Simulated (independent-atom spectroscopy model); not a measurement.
# X-ray reflectivity of VO₂ / LiF / WS₂ / GaN

Simulated: specular X-ray reflectivity by Parratt recursion with Névot-Croce roughness and Henke factors; no beam divergence or background; θ is the grazing angle of incidence, not 2θ. Photon energy 8047.8 eV; layers from the top.

```
layer  density (g/cm³)  thickness (nm)  roughness of its top (nm)
  VO₂             4.43            8.07                       0.21
  LiF             2.37            31.4                       0.21
  WS₂             6.41            41.6                       0.74
  GaN             6.15       substrate                       0.89
```

| θ (°) | log₁₀ R |
| --- | --- |
| 0.06 | -0.01 |
| 0.07 | -0.01 |
| 0.08 | -0.01 |
| 0.09 | -0.02 |
| 0.1 | -0.02 |
| 0.11 | -0.02 |
| 0.12 | -0.02 |
| 0.13 | -0.03 |
| 0.14 | -0.03 |
| 0.15 | -0.03 |
| 0.16 | -0.03 |
| 0.17 | -0.04 |
| 0.18 | -0.04 |
| 0.19 | -0.05 |
| 0.2 | -0.05 |
| 0.21 | -0.06 |
| 0.22 | -0.08 |
| 0.23 | -0.13 |
| 0.24 | -0.34 |
| 0.25 | -0.07 |
| 0.26 | -0.09 |
| 0.27 | -0.12 |
| 0.28 | -0.21 |
| 0.29 | -0.74 |
| 0.3 | -0.31 |
| 0.31 | -0.14 |
| 0.32 | -0.15 |
| 0.33 | -0.22 |
| 0.34 | -0.40 |
| 0.35 | -0.83 |
| 0.36 | -1.64 |
| 0.37 | -1.56 |
| 0.38 | -1.00 |
| 0.39 | -0.78 |
| 0.4 | -0.74 |
| 0.41 | -0.78 |
| 0.42 | -0.87 |
| 0.43 | -1.01 |
| 0.44 | -1.27 |
| 0.45 | -1.71 |

The reflectivity stays below one half from 0.34° on. Away from its ends the grid shows 3 minima deeper than 0.02 in log₁₀ R, and log₁₀ R is -1.7 at 0.45°.
